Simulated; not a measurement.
An input:

Input:
```yaml
crystal:
  lattice:
    - [0.0, 3.2255932793, 3.2255932793]
    - [3.2255932793, 0.0, 3.2255932793]
    - [3.2255932793, 3.2255932793, 0.0]
  atoms:
    - { symbol: In, position: [0.0, 0.0, 0.0] }
    - { symbol: Sb, position: [0.25, 0.25, 0.25] }
kpoints:
  mp_grid: { grid: [11, 11, 11] }
basis: { xc_grid: 2 }
hamiltonian:
  xc: lda
  pseudopotentials: { paw: { folder: ./paw }, kind: paw }
scf:
  occupations: { method: gaussian, width: 0.05 }
relax:
  f_tol: 0.002
  max_steps: 60
  cell: { stress_tol: 0.008 }
output: { eigenvalues: true }
```

**Question.** How many symmetry operations and irreducible k-points will the run report?

**Answer.** 24 operations, 56 of 1331 k-points.

**Question.** With a cutoff of 420 eV, how many plane waves at Γ?

**Answer.** 1363.

It took around 30 core-seconds (rough) on shared server cores.

Space group F-43m (zinc blende). Symmetry was held in the LDA relaxation. Spin–orbit coupling is left out wherever it is not named.

Potentials: the earlier of the program's two PAW sets. The files were generated under PBE; for other functionals the program regenerates the frozen cores, and for LDA and PBEsol the local potential too.

The program is a plane-wave DFT code.
